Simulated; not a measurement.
NiAuO2:
```xyz
8
Lattice="2.9547 0.0000 0.0000 -1.4773 2.5588 0.0000 0.0000 0.0000 12.0488" Properties=species:S:1:pos:R:3 pbc="T T T"
Ni     0.0000     0.0000     0.0000
Ni     0.0000     0.0000     6.0244
Au     1.4773     0.8529     9.0366
Au     0.0000     1.7059     3.0122
O      0.0000     1.7059     5.0426
O      1.4773     0.8529     7.0062
O      1.4773     0.8529    11.0670
O      0.0000     1.7059     0.9818
```
The run is spin-polarised; directions of the spins, atom by atom: ↑ ↑ 0 0 0 0 0 0.

Relaxed with r²SCAN. Special points in fractions of this cell's reciprocal vectors: Γ (0.000, 0.000, 0.000); M (0.500, 0.000, 0.000); K (0.333, 0.333, 0.000); A (0.000, 0.000, 0.500); L (0.500, 0.000, 0.500); H (0.333, 0.333, 0.500).

### Question
List the band energies nearest the Fermi level at these points for r²SCAN (plane waves, PAW).

### Answer
In eV from the Fermi level; about four levels below and three above (degenerate sets whole), none deeper than 8.9 eV; points with the same levels are listed once.

```csv
k,below,above
Γ ↑,-2.37 -1.78 -1.34 -1.34,0.25 0.25 0.68 0.68
M ↑,-1.84 -1.84 -1.74 -0.47,0.08 0.08 0.57
K ↑,-1.12 -1.12 -0.19 -0.19,0.33 0.33 6.74 6.74 6.74
A ↑,-1.85 -1.85 -1.85 -1.85,0.49 0.49 0.49 0.49
L ↑,-1.84 -1.84 -1.28 -1.28,0.35 0.35 0.58 0.58
H ↑,-0.80 -0.80 -0.58 -0.58,0.44 0.44 6.78 6.78
Γ ↓,-1.79 -1.79 -1.79 -1.38 -1.38 -1.21,2.24 2.39 2.39
M ↓,-1.52 -1.40 -0.16 -0.12,1.91 2.05 2.34
K ↓,-1.31 -1.31 -0.32 -0.32,1.94 1.94 2.16 2.16
A ↓,-1.65 -1.65 -1.65 -1.65 -1.39 -1.39,2.50 2.50 2.50 2.50
L ↓,-1.47 -1.47 -0.14 -0.14,1.97 1.97 2.46 2.46
H ↓,-1.38 -1.38 -0.31 -0.31,1.98 1.98 2.11 2.11
```

Space group P6_3/mmc. The workflow started from a Materials Project entry (that database holds measured and hypothetical structures alike); the Crystallography Open Database copy checked does not list it. Whether it is the stable phase at ambient conditions was not checked. Symmetry was held in the r²SCAN relaxation; its stability against distortions is not shown here. The final state is ferromagnetic, chosen from 5 collinear starts compared on coarse meshes (ties went to the first, and starts can fall back to one state), not a proven ground state. Other orbital occupations within this spin state were not tried. No Hubbard U is applied. The compound may be a true metal, but semilocal functionals without U, or a wrong spin order, can also close a gap. Spin–orbit coupling is left out wherever it is not named.

Potentials: the later of the program's two PAW sets.
